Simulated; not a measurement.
Here is the system:

ZrTa:
```yaml
crystal:
  lattice:
    - [0.00000, 2.78739, 2.78739]
    - [2.78739, 0.00000, 2.78739]
    - [2.78739, 2.78739, 0.00000]
  atoms:
    - { symbol: Ta, position: [0.00000, 0.00000, 0.00000] }
    - { symbol: Zr, position: [0.50000, 0.50000, 0.50000] }
```

This is the PBEsol-relaxed structure.

Question: All from DFT-PBEsol with PAW potentials, unless another level is named. Give the highest zone-centre frequency.

Answer: 206 cm⁻¹.

Question: And the bulk modulus (Birch–Murnaghan fit)?

Answer: 105 GPa.

Question: And the elastic constants (relaxed ions, GPa)?

Answer: C11 = 194, C12 = 61.8, C44 = -84.3.

Space group Fm-3m (rock salt). The start of the workflow was typed in or built on a structure type; neither database checked (COD, Materials Project) lists it. Whether it is the stable phase at ambient conditions was not checked. The cell was relaxed with PBEsol under the symmetry of its start. At this level the phase is mechanically unstable. No spin polarisation was allowed. Its formation energy is positive at this level, so the cell may be metastable or incomplete. As this level gives no gap, shear constants depend on the k-mesh and smearing (Fermi–Dirac, 0.1 eV here). As this level gives no gap, phonon frequencies hold no LO–TO term and depend on the k-mesh and smearing (Fermi–Dirac, 0.1 eV here). On the denser mesh and wider smearing of the elastic run this cell carries a stress of 0.4 GPa. Scalar-relativistic: spin–orbit coupling is off unless named, which matters more the heavier the elements.

Potentials: the earlier of the program's two PAW sets. The files were generated under PBE; for other functionals the program regenerates the frozen cores, and for LDA and PBEsol the local potential too.
